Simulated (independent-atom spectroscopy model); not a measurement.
**SiO₂: calculated X-ray and electron spectroscopy data**

Density 2.2 g/cm³ (nominal value); formula mass 60.1 g/mol; mass fractions Si 46.7 %, O 53.3 %.

**Microprobe k-ratios.** Simulated microprobe data: single-scattering Monte Carlo (8000 tracks, Dirac elastic cross sections, Joy-Luo stopping), k-ratios against notional pure-element standards, absorption on the way out, no fluorescence or Coster-Kronig feeding. H to Be give no line. Absorption of lines under 1 keV comes from tables that are poor there, so their k-ratios are uncertain by tens of per cent; lines near an edge of the matrix are ill-defined too.

Beam 15 keV at normal incidence, take-off angle 52.5°.

```tsv
line	mass share (%)	k-ratio	k / mass fraction	escaping fraction	mean depth (nm)
Si Kα	46.7	0.409	0.87	0.85	850
O Kα	53.3	0.311	0.58	0.40	930
```

**Electron backscattering and penetration.** Simulated by single-scattering Monte Carlo in a thick homogeneous target (6000 tracks per energy, so values carry statistical noise): Dirac partial-wave elastic cross sections of free atoms and continuous slowing down by the Joy-Luo formula, without straggling or secondary electrons. Tracks are followed down to 3 % of the beam energy or 100 eV, whichever is larger.

Beam tilt 0° from the normal.

```
beam (keV)  backscatter coefficient  mean exit energy / beam energy  depth holding 99 % of tracks (nm)  median deposition depth (nm)  radius holding 90 % of exits (nm)
         3                     0.14                            0.61                                160                            60                                 90
         5                     0.13                            0.60                                360                           140                                210
        10                     0.12                            0.60                               1200                           470                                710
```

**Electron backscattering and penetration.** Simulated by single-scattering Monte Carlo in a thick homogeneous target (6000 tracks per energy, so values carry statistical noise): Dirac partial-wave elastic cross sections of free atoms and continuous slowing down by the Joy-Luo formula, without straggling or secondary electrons. Tracks are followed down to 3 % of the beam energy or 100 eV, whichever is larger.

Beam tilt 45° from the normal.

```
beam (keV)  backscatter coefficient  mean exit energy / beam energy  depth holding 99 % of tracks (nm)  median deposition depth (nm)  radius holding 90 % of exits (nm)
        20                     0.23                            0.63                               3700                          1200                               2700
        25                     0.22                            0.63                               5400                          1800                               4000
        50                     0.21                            0.63                              18000                          5900                              14000
```

**Microprobe k-ratios.** Simulated microprobe data: single-scattering Monte Carlo (8000 tracks, Dirac elastic cross sections, Joy-Luo stopping), k-ratios against notional pure-element standards, absorption on the way out, no fluorescence or Coster-Kronig feeding. H to Be give no line. Absorption of lines under 1 keV comes from tables that are poor there, so their k-ratios are uncertain by tens of per cent; lines near an edge of the matrix are ill-defined too.

Beam 25 keV at normal incidence, take-off angle 40°.

```csv
line,mass share (%),k-ratio,k / mass fraction,escaping fraction,mean depth (nm)
Si Kα,46.7,0.352,0.75,0.62,2200
O Kα,53.3,0.182,0.34,0.13,2300
```

Cost: 4 timed runs behind this took 0.54 to 2.2 s of wall time each, on one thread of Intel Xeon at 2.6 GHz (Ice Lake). The hosts were shared with other jobs.
